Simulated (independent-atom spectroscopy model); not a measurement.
X-ray reflectivity of Ga₂O₃ / MgO

Calculated: specular X-ray reflectivity by Parratt recursion with Névot-Croce roughness and Henke factors; no beam divergence or background; θ is the grazing angle of incidence, not 2θ. Photon energy 8047.8 eV; layers from the top.

```csv
layer,density (g/cm³),thickness (nm),roughness of its top (nm)
Ga₂O₃,5.11,3.76,0.71
MgO,3.58,substrate,0.12
```

```tsv
θ (°)	log₁₀ R
0.1	-0.01
0.15	-0.01
0.2	-0.02
0.25	-0.03
0.3	-0.64
0.35	-1.08
0.4	-1.37
0.45	-1.60
0.5	-1.80
0.55	-1.99
0.6	-2.16
0.65	-2.34
0.7	-2.51
0.75	-2.68
0.8	-2.86
0.85	-3.05
0.9	-3.24
0.95	-3.45
1	-3.67
1.05	-3.90
1.1	-4.15
1.15	-4.40
1.2	-4.63
1.25	-4.79
1.3	-4.85
1.35	-4.84
1.4	-4.81
1.45	-4.78
1.5	-4.77
1.55	-4.77
1.6	-4.79
1.65	-4.83
1.7	-4.89
1.75	-4.96
1.8	-5.04
1.85	-5.14
1.9	-5.25
1.95	-5.38
2	-5.52
2.05	-5.67
```

The reflectivity stays below one half from 0.3° on. Away from its ends the grid shows 1 minimum deeper than 0.02 in log₁₀ R, and log₁₀ R is -5.7 at 2.05°.
